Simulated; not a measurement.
Eu:
```yaml
crystal:
  lattice:
    - [3.96101, 0.00000, 0.00000]
    - [-1.98050, 3.43033, 0.00000]
    - [0.00000, 0.00000, 6.25570]
  atoms:
    - { symbol: Eu, position: [0.66667, 0.33333, 0.75000] }
    - { symbol: Eu, position: [0.33333, 0.66667, 0.25000] }
```

Relaxed with r²SCAN+D4. The run started spin-polarised and ended ferromagnetic. Special points in fractions of this cell's reciprocal vectors: Γ (0.000, 0.000, 0.000); M (0.500, 0.000, 0.000); K (0.333, 0.333, 0.000); A (0.000, 0.000, 0.500); L (0.500, 0.000, 0.500); H (0.333, 0.333, 0.500).

**Question.** List the band energies nearest the Fermi level at these points for DFT-r²SCAN+D4 with PAW potentials.

**Answer.** In eV from the Fermi level; about four levels below and three above (degenerate sets whole), none deeper than 8.9 eV; points with the same levels are listed once.

```tsv
k	below	above
Γ ↑	-0.54 -0.54 -0.54 -0.54 -0.49 -0.49	0.27 1.79 1.79
M ↑	-0.45 -0.45 -0.41 -0.32	1.20 1.55 1.96
K ↑	-0.44 -0.44 -0.44 -0.44 -0.34	0.99 0.99 2.28
A ↑	-0.50 -0.50 -0.50 -0.50 -0.49 -0.49	0.89 0.89 1.72 1.72 1.72 1.72
L ↑	-0.44 -0.44 -0.07 -0.07	1.09 1.09 2.83 2.83
H ↑	-0.28 -0.28 -0.13 -0.13	0.08 0.08 2.86 2.86
Γ ↓	-2.71 -0.02	2.38 3.38 3.38
M ↓	–	0.24 0.38 0.78
K ↓	–	0.82 1.01 1.33 1.33
A ↓	-1.39 -1.39	2.57 2.57 3.35 3.35 3.35 3.35
L ↓	–	0.00 0.00 1.91 1.91
H ↓	–	1.07 1.07 1.31 1.31
```

Space group P6_3/mmc (hcp (Mg type)). The workflow started from a Materials Project entry (that database holds measured and hypothetical structures alike); the Crystallography Open Database copy checked does not list it. It is not the phase usual at ambient conditions (space group No. 229). The r²SCAN+D4 relaxation kept the symmetry of its start; its stability against distortions is not shown here. Spin order of the final state: ferromagnetic, chosen from 5 collinear starts compared on coarse meshes (ties went to the first, and starts can fall back to one state), not a proven ground state. Caveat: open 4f shells can settle in a state that is not the lowest. Other orbital occupations within this spin state were not tried. No Hubbard U is applied. The pairwise dispersion correction was not fitted to metals. Spin–orbit coupling is left out wherever it is not named.

Potentials: the earlier of the program's two PAW sets. The files were generated under PBE; for other functionals the program regenerates the frozen cores, and for LDA and PBEsol the local potential too.
